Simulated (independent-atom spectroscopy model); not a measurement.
Simulated survey. Each area is atoms × Dirac-Hartree-Slater cross section × dipole angular factor (unpolarised light) × TPP-2M mean free path, with flat transmission and tabulated elemental binding energies, so there are no chemical shifts. The TPP-2M gap parameter is set to 0, which shortens the paths if the solid is an insulator. Listed are full shells bound by more than 14 eV, with kinetic energy above 150 eV and area above 1 % of the strongest (a doublet is listed only if both partners pass the cuts on binding and kinetic energy, and then whole if its stronger partner passes 1 %); Auger lines and the 2s levels of N, O and F are left out, and shallow levels are bands in real solids. Conditions: photon energy 1486.7 eV, 60° between source and analyser; density 9.337 g/cm³.

Problem. Every element of the compound shows at least one peak. Which elements are present, and in what ratio?

```tsv
binding energy (eV)	relative intensity
14.2	51.6
15.9	40.7
29.9	8.9
38.0	4.1
58.9	15.7
59.9	8.1
64.2	4.4
99.2	11.1
99.8	5.7
101.0	10.2
149.7	20.4
211.5	100.0
220.0	68.6
380.7	50.9
438.2	20.5
538.0	16.9
778.1	90.6
793.2	46.2
925.1	31.9
```

In this model the signal per atom, relative to the largest, is 1.00 for the peak at 211.5, 0.906 for the peak at 778.1, 0.117 for the peak at 149.7.

Solution. Hf₄Co₄Si₇. Assignments: 14.2 Hf 4f7/2, 15.9 Hf 4f5/2, 29.9 Hf 5p3/2, 38.0 Hf 5p1/2, 58.9 Co 3p3/2, 59.9 Co 3p1/2, 64.2 Hf 5s, 99.2 Si 2p3/2, 99.8 Si 2p1/2, 101.0 Co 3s, 149.7 Si 2s, 211.5 Hf 4d5/2, 220.0 Hf 4d3/2, 380.7 Hf 4p3/2, 438.2 Hf 4p1/2, 538.0 Hf 4s, 778.1 Co 2p3/2, 793.2 Co 2p1/2, 925.1 Co 2s. Intensity over signal per atom gives Hf 100.0/1.00 ≈ 100, Co 90.6/0.906 ≈ 100, Si 20.4/0.117 ≈ 180, in the ratio 4 : 4 : 7.
